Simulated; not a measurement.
## As as a free-standing sheet: computed properties

As:
```
As
1.0
    5.72527     0.00000     0.00000
    0.00000     5.72527     0.00000
    0.00000     0.00000    32.00000
As
6
Cartesian
  0.00000   0.00000  16.00000
  2.86263   2.86263  16.00000
  0.87289   3.73553  17.33949
  4.85238   1.98974  17.33949
  1.98974   0.87289  14.66051
  3.73553   4.85238  14.66051
```
The layer is periodic in x and y and isolated along z.

Method: PBE in a plane-wave PAW code. Lattice and atoms are relaxed at this level; other levels are named.

Structure:

```json
{
  "In-plane lattice": "a = 5.725 Å",
  "distance_between_the_outermost_nuclei": "2.68 Å"
}
```

Electronic structure:

```json
{
  "electronic_character": "metallic",
  "work_function": "4.22 eV",
  "Gap with spin–orbit coupling": "none"
}
```

Space group P-42_1m. The layer was typed in or built on a layer type; whether it exists free-standing was not checked. The PBE relaxation kept the symmetry of its start; whether a distortion lowers the energy is not shown. Scalar-relativistic: spin–orbit coupling is off unless named, which matters more the heavier the elements.

Potentials: the later of the program's two PAW sets.
